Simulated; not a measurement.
**How far is this La₂CdSe₄ from the hull?**

Theory: DFT PBE, scalar-relativistic, plane waves, PAW. All cells share a 420 eV cutoff and Γ-centred k meshes spaced about 0.3 Å⁻¹ or finer (0.25 for metals, 2π included). No spin polarisation.

Energies over the elements count from the elements' standard structures at the same level, with no fitted energy shifts.

Temperature and zero-point effects are left out. The reference form of Se is held partly by dispersion forces, which this level lacks.

The competitors are the elements and 12 reference phases of this chemical system (from databases or known types, among them CdSe, CdSe2, La10Se19, La2Se3, La3Se4, LaSe, LaSe2), relaxed at the same level; some compounds that the part of the Crystallography Open Database at hand lists aren't among them, so the margin is a lower bound.

The candidate was reached from: a cell proposed by chemical analogy.

```cif
data_structure
_symmetry_space_group_name_H-M 'Fd-3m:1'
_symmetry_Int_Tables_number 227
_cell_length_a 12.2642
_cell_length_b 12.2642
_cell_length_c 12.2642
_cell_angle_alpha 90.000
_cell_angle_beta 90.000
_cell_angle_gamma 90.000
_cell_volume 1844.65
loop_
_atom_site_label
_atom_site_type_symbol
_atom_site_symmetry_multiplicity
_atom_site_Wyckoff_symbol
_atom_site_fract_x
_atom_site_fract_y
_atom_site_fract_z
_atom_site_occupancy
La1 La 16 d 0.37500 0.62500 0.37500 1
Cd1 Cd 8 a 0.50000 0.00000 0.50000 1
Se1 Se 32 e 0.12899 0.87101 0.12899 1
```

Problem. Into what would it decompose?

Solution. Its formation energy is -1.548 eV/atom. The lowest competing mixture at this composition is this:

| phase | space group | source | share of atoms | ΔE_f (eV/atom) |
| --- | --- | --- | --- | --- |
| CdSe | F-43m (No. 216) | Materials Project | 0.2857 | -0.633 |
| La2Se3 | I-42d (No. 122) | Materials Project | 0.7143 | -2.034 |

The mixture lies at -1.634 eV/atom, and the candidate lies at least 86 meV/atom above it (85 meV/atom from unrounded values). The candidate matches no cell in the subsets of the Crystallography Open Database and the Materials Project at hand. Phonons aren't part of this comparison. It has the spinel type.
